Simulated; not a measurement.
A run. Input:

Input:
```yaml
crystal:
  lattice:
    - [0.0, 3.0981251403, 3.0981251403]
    - [3.0981251403, 0.0, 3.0981251403]
    - [3.0981251403, 3.0981251403, 0.0]
  atoms:
    - { symbol: Se, position: [0.75, 0.75, 0.75] }
    - { symbol: Cd, position: [0.0, 0.0, 0.0] }
kpoints:
  mp_grid: { grid: [8, 8, 8] }
  band_path:
    path:
      - [[0.0, 0.0, 0.0], [0.5, 0.0, 0.5], [0.625, 0.25, 0.625]]  # Γ-X-U
      - [[0.375, 0.375, 0.75], [0.0, 0.0, 0.0], [0.5, 0.5, 0.5], [0.5, 0.25, 0.75], [0.5, 0.0, 0.5]]  # K-Γ-L-W-X
      - [VBM, CBM]
    npoints: 18
basis: { xc_grid: 2 }
hamiltonian:
  xc: pbe
  pseudopotentials: { kind: paw }
scf:
  n_extra_bands: 8
  convergence: { dr2_threshold: 0.0000000001 }
  occupations: { method: fixed }
checkpoint: { write: static.run }
output:
  forces: true
  stress: true
  eigenvalues: true
  cutoff_correction: 700 eV
  dos:
    e_range: [-15.0, 12.0]
    de: 0.05
    nscf_kmesh: { grid: [12, 12, 12] }
    projected: { site_lists: { cell: [Cd, Se] } }
```

Output (shortened):

```
Pseudopotential: Se, paw, valence charge 16
Pseudopotential: Cd, paw, valence charge 20
Functional definition: PBE
Crystal: 2 atoms, lattice volume = 59.474 Å³
Basis set: ecut = 420 eV, 1211 PW (Γ), exchange–correlation on 60×60×60 points (8 copies of the dense FFT grid, shifted against one another)
Bands: 26, of which v1, the nominal top of the filled ones, is band 18 counted from 1 (17 counted from 0)
Symmetry: 24 space group operations
Space group: F-43m (ITA 216), of the structure as read, at distance tolerance 3.9e-5 Å
k-points: 29 of 512 (time reversal used)
SCF iter   1: F=—  HF=-13724.795666 eV  |F-HF|=—  |Δ(HF+E_count)|=         —  Δρ=1.11e-3  dr2=1.57e-3  ethr=1.77e-3  ⟨swp⟩=4.8  Hψ=2698  notcnv=0  defer=169
preconditioner: auto → none
SCF iter   2: F=—  HF=-13724.796101 eV  |F-HF|=—  |Δ(HF+E_count)|=   4.34e-4  Δρ=3.78e-4  dr2=7.05e-5  ethr=4.36e-6  ⟨swp⟩=2.0  Hψ=1309  notcnv=0  defer=170
SCF iter   3: F=—  HF=-13724.796152 eV  |F-HF|=—  |Δ(HF+E_count)|=   5.15e-5  Δρ=1.59e-4  dr2=1.53e-5  ethr=1.96e-7  ⟨swp⟩=2.0  Hψ=1138  notcnv=0  defer=170
SCF iter   4: F=—  HF=-13724.796173 eV  |F-HF|=—  |Δ(HF+E_count)|=   2.10e-5  Δρ=7.65e-5  dr2=3.83e-6  ethr=4.24e-8  ⟨swp⟩=2.0  Hψ=927  notcnv=0  defer=121
SCF iter   5: F=—  HF=-13724.796190 eV  |F-HF|=—  |Δ(HF+E_count)|=   1.66e-5  Δρ=2.02e-5  dr2=2.35e-7  ethr=1.06e-8  ⟨swp⟩=2.0  Hψ=921  notcnv=0  defer=98
SCF iter   6: F=—  HF=-13724.796186 eV  |F-HF|=—  |Δ(HF+E_count)|=   4.30e-6  Δρ=3.45e-6  dr2=6.91e-9  ethr=6.52e-10  ⟨swp⟩=2.0  Hψ=1059  notcnv=0  defer=98
SCF iter   7: F=—  HF=-13724.796186 eV  |F-HF|=—  |Δ(HF+E_count)|=   2.39e-8  Δρ=4.71e-7  dr2=1.71e-10  ethr=1.92e-11  ⟨swp⟩=2.0  Hψ=1062  notcnv=0  defer=98
SCF iter   8: F=-13724.796186 eV  HF=-13724.796186 eV  |F-HF|=3.64e-12  |Δ(HF+E_count)|=  2.91e-11  Δρ=7.71e-8  dr2=2.99e-12  ethr=1.00e-12  ⟨swp⟩=9.4  Hψ=4020  notcnv=0
SCF 1 converged in 8 iterations: F = -13724.796186 eV  dr2 = 2.99e-12
NSCF: frozen V_eff on 16 k-points
NSCF: frozen V_eff on 16 k-points
NSCF: frozen V_eff on 7 k-points
NSCF: frozen V_eff on 2 k-points
NSCF: frozen V_eff on 2 k-points
NSCF: frozen V_eff on 2 k-points
NSCF: frozen V_eff on 2 k-points
NSCF: frozen V_eff on 2 k-points
NSCF: frozen V_eff on 2 k-points
NSCF: frozen V_eff on 129 k-points
NSCF: frozen V_eff on 72 k-points
SCF converged after 8 iterations
Free energy (F): -13724.796186 eV
Harris-Foulkes:  -13724.796186 eV  (|F-HF|=3.64e-12)
Internal energy: -13724.796186 eV  (E = F + TS)
E sigma→0 (E₀):  -13724.796186 eV
Estimated correction to a cutoff of 700 eV: -0.003083 eV
Fermi energy:    6.698693 eV
--- Per-component energies (eV) ---
  E_band       = -913.485367
  E_kinetic    = 622.776086
  E_local      = -6504.436785  (includes V_loc(G=0)·N_el)
  E_nonlocal   = -562.148630
  E_hartree    = 3085.602290
  E_xc         = -280.516620
  E_vxc        = -319.204207  (∫ρ·V_xc dr)
  E_paw        = -5994.901240  (= ΣΔE_a)
  E_vpaw       = -321.675860  (= ΣTr[D̂ρ^β])
  E_aug_tail   = -0.000621  (compensation charges beyond the density's cutoff)
  E_ewald      = -4091.170665
  E_smearing   =  0.000000  (= −TS)
  E_closure    = 0.000000  (closes the sum)
  Σ components = -13724.796186   (vs F -13724.796186, Δ=0.00e0)
  [band-id]    e_kinetic+e_local+e_nonlocal+2·e_hartree+e_vxc+e_vpaw+e_augmentation_tail = -913.485439   (vs E_band -913.485367, Δ=-7.26e-5)
--- Forces (eV/Å), atoms counted from 1 ---
  atom   1  Se     0.00000000     0.00000000     0.00000000
  atom   2  Cd     0.00000000     0.00000000     0.00000000
  max |Σ_I F_I| component: 7.86e-17 eV/Å
--- Stress (GPa, compression-positive) ---
       -0.006394       0.000000       0.000000
        0.000000      -0.006394       0.000000
        0.000000       0.000000      -0.006394
  P = ⅓ Tr σ = -0.0064 GPa (-0.064 kbar)
--- Band table (eV; the first three rows and the last of 29) ---
  k-point 0: bands = ["-94.8307", "-55.8991", "-55.8991", "-55.8991", "-39.8476", "-39.8476", "-39.8476", "-39.8449", "-39.8449", "-5.5965", "-1.0584", "-1.0584", "-1.0584", "-0.7404", "-0.7404", "6.6987", "6.6987", "6.6987", "7.1931", "12.6343", "12.6343", …
  k-point 1: bands = ["-94.8307", "-55.8991", "-55.8991", "-55.8991", "-39.8477", "-39.8476", "-39.8476", "-39.8449", "-39.8449", "-5.5493", "-1.0437", "-1.0437", "-1.0134", "-0.7411", "-0.7411", "5.5299", "6.5869", "6.5869", "8.1865", "12.4040", "12.8220", …
  k-point 2: bands = ["-94.8307", "-55.8992", "-55.8991", "-55.8991", "-39.8477", "-39.8476", "-39.8476", "-39.8449", "-39.8449", "-5.4344", "-1.0116", "-1.0116", "-0.8661", "-0.7384", "-0.7384", "4.1771", "6.3389", "6.3389", "8.8910", "12.5672", "13.1220", …
  k-point 28: bands = ["-94.8307", "-55.8992", "-55.8992", "-55.8991", "-39.8477", "-39.8477", "-39.8476", "-39.8449", "-39.8449", "-5.1677", "-0.8960", "-0.8957", "-0.7691", "-0.7348", "-0.3263", "2.9726", "4.6701", "4.7207", "11.4919", "11.9173", "13.0625", …
```

Cost: very roughly 10 core-seconds on shared cores.

Symmetry was held in the PBE relaxation. Scalar-relativistic: spin–orbit coupling is off unless named, which matters more the heavier the elements.

Potentials: the later of the program's two PAW sets.

The program is a plane-wave DFT code.
